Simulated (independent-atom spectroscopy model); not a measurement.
**X-ray reflectivity of Au / Si**

Calculated: specular X-ray reflectivity by Parratt recursion with Névot-Croce roughness and Henke factors; no beam divergence or background; θ is the grazing angle of incidence, not 2θ. Photon energy 8047.8 eV; layers from the top.

| layer | density (g/cm³) | thickness (nm) | roughness of its top (nm) |
| --- | --- | --- | --- |
| Au | 16.55 | 3.29 | 0.25 |
| Si | 2.33 | substrate | 0.12 |

(θ (°), log₁₀ R): (0.100, -0.02), (0.150, -0.03), (0.200, -0.05), (0.250, -0.16), (0.300, -0.26), (0.350, -0.35), (0.400, -0.45), (0.450, -0.54), (0.500, -0.64), (0.550, -0.74), (0.600, -0.84), (0.650, -0.95), (0.700, -1.06), (0.750, -1.17), (0.800, -1.29), (0.850, -1.42), (0.900, -1.55), (0.950, -1.69), (1.000, -1.84), (1.050, -2.00), (1.100, -2.18), (1.150, -2.38), (1.200, -2.60), (1.250, -2.87), (1.300, -3.19), (1.350, -3.61), (1.400, -4.23), (1.450, -4.75), (1.500, -4.15), (1.550, -3.76), (1.600, -3.52), (1.650, -3.37), (1.700, -3.27), (1.750, -3.20), (1.800, -3.16), (1.850, -3.14), (1.900, -3.14), (1.950, -3.15), (2.000, -3.17), (2.050, -3.21)

The reflectivity stays below one half from 0.35° on. Away from its ends the grid shows 1 minimum deeper than 0.02 in log₁₀ R, and log₁₀ R is -3.2 at 2.05°.
